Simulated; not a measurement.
SnPd3 (Cu3Au type, space group No. 221), a = b = c = 4.0393 Å, α = β = γ = 90.00°.

Relaxed with PBE.

Q: Which orbitals make up the states near the Fermi level in plane-wave PAW PBE?

A: Within 0.5 eV of the Fermi level: Pd 4d 81 %, Sn 5p 9 %, outside the projected shells 7 %. Projections are on Löwdin-orthogonalised atomic valence shells; empty p or d shells of many metals are not among them.

Q: Tabulate the density of states.

A: States/eV per cell of 4 atoms, in 0.25 eV bins, energy from the Fermi level.

```
E (eV)  total  Pd 4d  Sn 5p  Sn 5s
------  -----  -----  -----  -----
-7.85    1.23   0.35   0.04   0.82
-7.60    0.03   0.01   0.00   0.02
-7.35    0.00   0.00   0.00   0.00
-7.10    0.00   0.00   0.00   0.00
-6.85    0.00   0.00   0.00   0.00
-6.60    0.00   0.00   0.00   0.00
-6.35    0.00   0.00   0.00   0.00
-6.10    0.02   0.00   0.01   0.00
-5.85    0.32   0.08   0.21   0.00
-5.60    0.65   0.19   0.40   0.01
-5.35    1.18   0.41   0.67   0.02
-5.10    3.02   1.40   1.42   0.04
-4.85    2.66   1.57   0.94   0.03
-4.60    3.18   1.90   1.16   0.01
-4.35    4.47   3.39   0.94   0.01
-4.10    6.72   5.95   0.65   0.03
-3.85    8.03   7.14   0.72   0.03
-3.60    7.09   6.65   0.32   0.01
-3.35    6.96   6.45   0.40   0.01
-3.10    5.86   5.31   0.43   0.01
-2.85    8.75   8.15   0.45   0.01
-2.60    6.74   6.19   0.40   0.01
-2.35    5.24   4.74   0.37   0.02
-2.10    4.90   4.60   0.22   0.01
-1.85    8.88   8.56   0.20   0.01
-1.60   12.07  11.68   0.23   0.02
-1.35    6.77   6.38   0.23   0.06
-1.10    8.39   7.58   0.24   0.28
-0.85    4.97   4.03   0.26   0.20
-0.60    4.25   3.33   0.32   0.21
-0.35    5.04   4.19   0.34   0.18
-0.10    2.01   1.65   0.17   0.06
0.15     0.21   0.14   0.06   0.00
0.40     0.49   0.24   0.15   0.00
0.65     1.09   0.48   0.37   0.01
0.90     2.54   1.24   1.04   0.04
1.15     2.23   0.92   0.97   0.07
1.40     1.65   0.57   0.74   0.08
1.65     1.51   0.45   0.68   0.08
1.90     1.41   0.37   0.65   0.09
2.15     1.30   0.30   0.59   0.09
2.40     1.22   0.25   0.55   0.08
2.65     1.18   0.22   0.53   0.07
2.90     1.07   0.18   0.48   0.06
3.15     1.02   0.16   0.44   0.05
3.40     0.95   0.13   0.39   0.04
3.65     0.83   0.10   0.32   0.03
3.90     0.81   0.09   0.32   0.03
4.15     0.76   0.07   0.25   0.02
4.40     0.89   0.06   0.21   0.02
4.65     1.19   0.05   0.15   0.03
```

Space group Pm-3m (Cu3Au type). The first step of the workflow began from a Materials Project structure, measured or hypothetical; the Crystallography Open Database files this formula in space group No. 221, but the cells were not matched. Whether it is the stable phase at ambient conditions was not checked. The cell was relaxed with PBE under the symmetry of its start; its stability against distortions is not shown here. The run is not spin-polarised. Spin–orbit coupling is left out wherever it is not named.

Potentials: the later of the program's two PAW sets.
